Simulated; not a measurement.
ZnSe:
```
CELL_PARAMETERS angstrom
      4.04943     0.00000     0.00000
     -2.02471     3.50691     0.00000
      0.00000     0.00000    26.00000
ATOMIC_POSITIONS crystal
  Zn 0.33333 0.66667 0.50000
  Se 0.66667 0.33333 0.50000
```
Free-standing layer in the xy plane with vacuum along z and no interaction between images.

Relaxed with r²SCAN+D4. DFT-r²SCAN+D4 with PAW potentials gives a gap of 2.48 eV.

Problem. What gap does HSE06 give on the same cell (PAW)?

Solution. 3.10 eV, 0.63 eV more. The hybrid was solved on a coarser mesh and at special points; its gap is the smallest among all of these.

| k | v1 r²SCAN+D4 | c1 r²SCAN+D4 | v1 HSE06 | c1 HSE06 |
|---|---|---|---|---|
| Γ | 0.00 | 2.48 | 0.00 | 3.10 |
| M | -0.23 | 4.08 | [?] | [?] |
| K | -0.03 | 4.96 | [?] | [?] |

Problem. Top valence (v1) and lowest conduction level (c1) in eV from each method's valence maximum (which need not be a listed point): supply the withheld HSE06 values.

Solution. 
- M, v1 HSE06: -0.24
- M, c1 HSE06: 4.74
- K, v1 HSE06: -0.04
- K, c1 HSE06: 5.54

Cost on shared cores: the r²SCAN+D4 run (SCF on a 12×12×1 mesh, then bands and DOS) very roughly 2.0 core-minutes, the HSE06 run (SCF on 6×6×1, then a few points) very roughly 5 core-minutes; the tasks are unlike.

Space group P-6m2 (flat honeycomb). The layer was typed in or built on a layer type; whether it exists free-standing was not checked. It is flat by the symmetry kept. The r²SCAN+D4 relaxation kept the symmetry of its start; its stability against distortions is not shown here. Scalar-relativistic: spin–orbit coupling is off unless named, which matters more the heavier the elements.

Potentials: the later of the program's two PAW sets.
